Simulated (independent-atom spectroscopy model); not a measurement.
Calculated: specular X-ray reflectivity by Parratt recursion with Névot-Croce roughness and Henke factors; no beam divergence or background; θ is the grazing angle of incidence, not 2θ. Photon energy 8047.8 eV (λ = 1.5406 Å).

Question: A film of Bi₂Se₃ lies on Si (density 2.33 g/cm³, roughness 0.97 nm). What thickness, density and surface roughness give this curve?

(θ (°), log₁₀ R): (0.090, -0.02), (0.130, -0.03), (0.170, -0.04), (0.210, -0.06), (0.250, -0.08), (0.290, -0.13), (0.330, -0.26), (0.370, -0.96), (0.410, -0.96), (0.450, -1.40), (0.490, -1.83), (0.530, -1.57), (0.570, -1.89), (0.610, -2.46), (0.650, -2.12), (0.690, -2.16), (0.730, -2.63), (0.770, -2.78), (0.810, -2.53), (0.850, -2.65), (0.890, -3.08), (0.930, -3.08), (0.970, -2.91), (1.010, -3.05), (1.050, -3.39), (1.090, -3.37), (1.130, -3.25), (1.170, -3.37), (1.210, -3.64), (1.250, -3.64), (1.290, -3.56), (1.330, -3.66), (1.370, -3.86), (1.410, -3.89), (1.450, -3.84), (1.490, -3.91), (1.530, -4.07), (1.570, -4.11), (1.610, -4.09), (1.650, -4.15), (1.690, -4.27), (1.730, -4.32), (1.770, -4.33), (1.810, -4.37), (1.850, -4.46), (1.890, -4.52), (1.930, -4.55), (1.970, -4.59), (2.010, -4.66), (2.050, -4.72)

Answer: The curve was made with thickness 26.3 nm, density 6.81 g/cm³ and roughness 0.32 nm. In a fit the fringe spacing fixes the thickness, the fringe contrast, and the critical angle where the film's is the higher one, the density, and the decay at high angle the roughness. Three successive clear minima on this grid, from 1.25° to 1.57°, give λ/(2Δsin θ) ≈ 28 nm without a refraction correction.
